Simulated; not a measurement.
SbSI, first-principles data

SbSI:
```
SbSI
1.0
    9.19520     0.00000     0.00000
    0.00000     4.00257     0.00000
   -0.03878     0.00000     9.92775
Sb S I
4 4 4
Direct
  0.08719   0.75000   0.86232
  0.91281   0.25000   0.13768
  0.41274   0.75000   0.36160
  0.58726   0.25000   0.63840
  0.84283   0.75000   0.97347
  0.15717   0.25000   0.02653
  0.65693   0.75000   0.47467
  0.34307   0.25000   0.52533
  0.05192   0.75000   0.33705
  0.94808   0.25000   0.66295
  0.44739   0.75000   0.83654
  0.55261   0.25000   0.16346
```

Space group P2_1/m (No. 11); conventional cell a = 9.1952 Å, b = 4.0026 Å, c = 9.9278 Å, α = 90.00°, β = 90.22°, γ = 90.00°.

Method: LDA in a plane-wave PAW code. Geometry: relaxed at this level of theory. Other levels are named where they apply.

### Cell and energy

```json
{
 "volume_per_atom": "30.45 Å³",
 "density": "5.10 g/cm³",
 "Formation energy from the elements (no fitted shifts)": "-0.31 eV/atom"
}
```

### Electronic structure

```json
{
  "band_gap": "1.20 eV (indirect)",
  "valence_band_maximum": "off the standard path, at k = (0.240, -0.115, 0.000) in fractions of the reciprocal vectors",
  "conduction_band_minimum": "off the standard path, at k = (0.328, 0.000, 0.427) in fractions of the reciprocal vectors",
  "smallest_direct_gap_on_the_standard_path": "1.42 eV",
  "electron_effective_mass": "0.19, 0.36, 2.4 mₑ (principal values)",
  "hole_effective_mass": "0.46, 0.65, 0.98 mₑ (principal values)",
  "HSE06 gap on the LDA cell": "1.88 eV"
}
```

The first step of the workflow began from a Materials Project structure, measured or hypothetical; the Crystallography Open Database files this formula in space group No. 62, but the cells were not matched. Whether it is the stable phase at ambient conditions was not checked. The cell lies within 0.08 Å of space group Pnma, so the lower symmetry may be a remainder of the relaxation. The cell was relaxed with LDA under the symmetry of its start; its stability against distortions is not shown here. The references are the lowest solids computed at this level, not always the standard phases. Scalar-relativistic: spin–orbit coupling is off unless named, which matters more the heavier the elements.

Potentials: the later of the program's two PAW sets.
